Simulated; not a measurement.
```yaml
crystal:
  lattice:
    - [5.031152172, 0.0, 0.0]
    - [0.0, 5.031152172, 0.0]
    - [0.0, 0.0, 5.031152172]
  atoms:
    - { symbol: Cm, position: [0.0, 0.0, 0.0], spin: 7.0 }
    - { symbol: Pb, position: [0.0, 0.5, 0.5] }
    - { symbol: Pb, position: [0.5, 0.5, 0.0] }
    - { symbol: Pb, position: [0.5, 0.0, 0.5] }
basis:
  ecutwfc: 420
  ecutrho_ratio: 4
kpoints:
  mp_grid: { grid: [3, 3, 3] }
hamiltonian:
  xc: pbe
  hubbard: { sites: [{ species: Cm, l: f, u_eff: 4.0 }] }
scf:
  occupations: { method: gaussian, width: 0.05 }
output:
  forces: true
  stress: true
  eigenvalues: true
  populations: true
  hubbard: { sites: [{ species: Cm, l: f }] }
magnetization:
  spin_polarized: true
```

Task: What does this input ask for?

Result: It asks for a single-point calculation of CmPb3 with PBE+U (U_eff = 4 eV on Cm 5f) (scalar-relativistic), a cutoff of 420 eV (density cutoff 4 times that), a Γ-centred 3×3×3 mesh and Gaussian smearing of 0.05 eV, with collinear spin, starting moments 7.00, 0.00, 0.00, 0.00 μB on the atoms in order. Forces, stress and eigenvalues are wanted, and also Löwdin populations, the open shells' occupation matrices.

Task: How large is the problem?

Result: 60 valence electrons, 2517 plane waves at Γ, 48 symmetry operations and 4 irreducible k-points; it took 11 SCF iterations in all.

The start was a prototype's sites filled with these elements, not a measured cell.

The PBE+U single point behind this (4 atoms in its input) took 16 s on 2 threads (processor not recorded). The program was a development build.
